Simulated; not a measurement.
## Li3Zn: changing the strain (εxx = s)

```xyz
4
Lattice="4.0550 0.0000 0.0000 0.0000 4.0550 0.0000 0.0000 0.0000 4.0550" Properties=species:S:1:pos:R:3 pbc="T T T"
Li    2.0275    0.0000    0.0000
Li    0.0000    2.0275    0.0000
Li    0.0000    0.0000    2.0275
Zn    2.0275    2.0275    2.0275
```

The cell comes from a database or a generator and needn't be the stable form of this composition.

Kept alike: task relaxation of the atoms; functional PBE; k mesh 5 × 5 × 5; occupations fermi-dirac, width 0.05 eV; no spin polarisation. Program: an electronic-structure code, built-in PAW, cutoff 420 eV. The mesh is that of the run's cell of 4 atoms. No spin-orbit coupling.

| s | free energy over the lowest row (meV/atom) |
| --- | --- |
| -0.04 | 1.96 |
| -0.02 | 0.74 |
| -0.01 | 0.27 |
| 0 | 0.01 |
| 0.01 | 0.00 |
| 0.02 | 0.25 |
| 0.04 | 1.67 |

The cell shown is the unstrained one; x, y and z are its Cartesian axes. For a metal such a mesh leaves the last digits unconverged.

Task: What does the strain (εxx = s) change here?

Result: The free energy is lowest at 0; 0.01, and 1.96 meV an atom higher at -0.04.

Run times: 7 timed runs behind this (PBE relaxation; inputs of 4 atoms) took 0.71 to 1.5 s of wall time each (median 0.89 s), on 2 threads of Arm Neoverse N1 or Arm Neoverse V1. The hosts were shared, and the program was a development build.
